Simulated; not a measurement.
**Zr: stiffness from a series of strains**

```yaml
crystal:
  lattice:
    - [3.23200, 0.00000, 0.00000]
    - [-1.61600, 2.79899, 0.00000]
    - [0.00000, 0.00000, 5.14700]
  atoms:
    - { symbol: Zr, position: [0.33333, 0.66667, 0.25000] }
    - { symbol: Zr, position: [0.66667, 0.33333, 0.75000] }
```

Atom numbers follow the list: Zr1, Zr2.

The cell comes from COD entry 9008523, which wasn't checked; take it as a given geometry.

All numbers below come from an electronic-structure code, DFT, PBEsol, all-electron LAPW, scalar-relativistic.

The runs use a Γ-centred 13×13×7 k mesh, Fermi–Dirac smearing of 0.08 eV, basis error target 1 meV/atom, no spin polarisation.

The strain is applied along the Cartesian axes of the cell as listed (the other components stay zero). Fractional coordinates are held (clamped ions).

σ is the change of stress from the unstrained cell, whose pressure is -3.25 GPa (positive in compression); in σ tension is positive, so slopes are stress–strain coefficients at that pressure. In a metal the k mesh adds noise.

Only quantities that a quadratic follows smoothly over the whole series are listed; rougher ones are left out.

```csv
εzz,σzz (GPa),σxx (GPa)
-0.0300,-5.07,-2.00
-0.0200,-3.30,-1.30
0.0000,0.00,0.00
0.0100,1.52,0.61
0.0200,2.95,1.18
0.0300,4.30,1.74
```

Problem. Fit the series and read off the stiffness at zero strain.

Solution. Least-squares fits y = p0 + p1 x + p2 x² to the rows give σzz (GPa): p1 = 156, p2 = -430; σxx (GPa): p1 = 62.2, p2 = -150. So C33 = 156 GPa and C13 = 62 GPa, for these axes.

Problem. One run, at εzz = -0.0100, is withheld. Predict its row.

Solution. The fits give -1.61, -0.64; the run gave -1.60, -0.63.

Time and hardware: 7 timed runs behind this (inputs of 2 atoms) took 34 to 59 s of wall time each (median 38 s), on one thread of Arm Neoverse N1. Launch command: `dft run input.yaml --threads 1 --pin off --max-ram 3072MiB --backend cpu --events-out ev --progress --plain --runs-dir out`. The hosts were shared with other jobs. The program was a development build.
